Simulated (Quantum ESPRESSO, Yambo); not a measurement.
G0W0 results for CsCdBr₃

```
CsCdBr3
1.0
    5.53007     0.00000     0.00000
    0.00000     5.53007     0.00000
    0.00000     0.00000     5.53007
Br Cd Cs
3 1 1
Direct
  0.00000   0.50000   0.50000
  0.50000   0.00000   0.50000
  0.50000   0.50000   0.00000
  0.50000   0.50000   0.50000
  0.00000   0.00000   0.00000
```

The geometry is that of Materials Project entry mp-570231, symmetrised and not relaxed again.

Starting point: LDA (pw.x of Quantum ESPRESSO, ONCV potentials, without SOC). G0W0 in Yambo: 2×2×2 Γ-centred k mesh, bands 5 to 307 and a 8 Ry block in the screening, 307 bands in G with the Bruneval-Gonze terminator, plasmon pole fitted at 27.2 eV.

```
Quantity                                          Value
----------------------------------------------  -------
LDA gap along the band path                     0.50 eV
LDA gap between the mesh's edge points (R → Γ)  0.50 eV
G0W0 gap between the same points                2.24 eV
LDA smallest direct gap on the mesh (at Γ)      0.88 eV
G0W0 direct gap at that point                   2.56 eV
```

```tsv
k point	band	E LDA (eV)	E QP (eV)	shift (eV)	Z
Γ	VB	-0.37	-1.34	-0.97	0.78
Γ	CB	0.50	1.21	0.71	0.81
R	VB	0.00	-1.03	-1.03	0.78
R	CB	4.93	5.49	0.56	0.82
```

Energies count from the LDA valence-band maximum.

Nearest settings tried, and what they do to the gap: 236 bands in W, 236 bands in G: +19 meV; 6 Ry block (305 vectors against 485): -51 meV; 4×4×4 mesh: +301 meV. So the settings aren't converged at that level. The k mesh is coarse.

Spin-orbit splittings are left out. The cell is held in this high symmetry; tilts and polar distortions were not searched.
